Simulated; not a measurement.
## Nb2O5: computed property card

Nb₂O₅:
```
Nb2O5
1.0
    6.44735     1.91194     0.00000
   -6.44735     1.91194     0.00000
   -0.04938     0.00000     3.98262
Nb O
2 5
Direct
  0.85364   0.14636   0.93346
  0.14636   0.85364   0.06654
  0.85122   0.14878   0.48797
  0.14878   0.85122   0.51203
  0.00000   0.00000   0.00000
  0.68479   0.31521   0.00395
  0.31521   0.68479   0.99605
```

Space group C2/m (No. 12); conventional cell a = 12.8947 Å, b = 3.8239 Å, c = 3.9829 Å, α = γ = 90.00°, β = 90.71°.

Method: the unnamed program at the r²SCAN level (PAW). Geometry: relaxed at this level of theory. Other levels are named where they apply.

Cell and energy:

```
Quantity                                                      Result
-----------------------------------------------------  -------------
Volume per atom                                             14.03 Å³
Density                                                   4.50 g/cm³
Formation energy from the elements (no fitted shifts)  -2.85 eV/atom
```

Electronic structure:

```
Item                                                                                                               Value
------------------------------------------------  ----------------------------------------------------------------------
Band gap                                                                                              2.74 eV (indirect)
Valence-band maximum                              at L2 (k = 0.000, 0.500, 0.500 in fractions of the reciprocal vectors)
Conduction-band minimum                           at Y2 (k = 0.500, 0.500, 0.000 in fractions of the reciprocal vectors)
Smallest direct gap on the standard path                                                                         3.36 eV
Electron effective mass                                                            0.48, 0.53, 1.9 mₑ (principal values)
Electron effective mass with spin–orbit coupling                                   0.48, 0.53, 1.9 mₑ (principal values)
Hole effective mass                                                                  1.0, 2.7, 4.8 mₑ (principal values)
Hole effective mass with spin–orbit coupling                                         1.0, 2.7, 4.8 mₑ (principal values)
HSE06 gap on the r²SCAN cell                                                                                     3.72 eV
Gap with spin–orbit coupling                                                                                     2.73 eV
```

Mechanics:

```
Quantity                             Result
----------------------------------  -------
Bulk modulus (Birch–Murnaghan fit)  142 GPa
Pressure derivative B′                  8.5
```

Charges:

```
Property                             Result
-------------  ----------------------------
Bader charges  Nb +2.88, O -1.23 to -1.08 e
```

The first step of the workflow began from a Materials Project structure, measured or hypothetical; the Crystallography Open Database copy checked does not list it. COD files the formula under space group No. 3, 15, 139. Its standing as an ambient phase is unchecked. The r²SCAN relaxation kept the symmetry of its start; its stability against distortions is not shown here. The run is not spin-polarised. The references are the lowest solids computed at this level, not always the standard phases (solids in place of the gases). Scalar-relativistic: spin–orbit coupling is off unless named, which matters more the heavier the elements.

Potentials: the later of the program's two PAW sets.
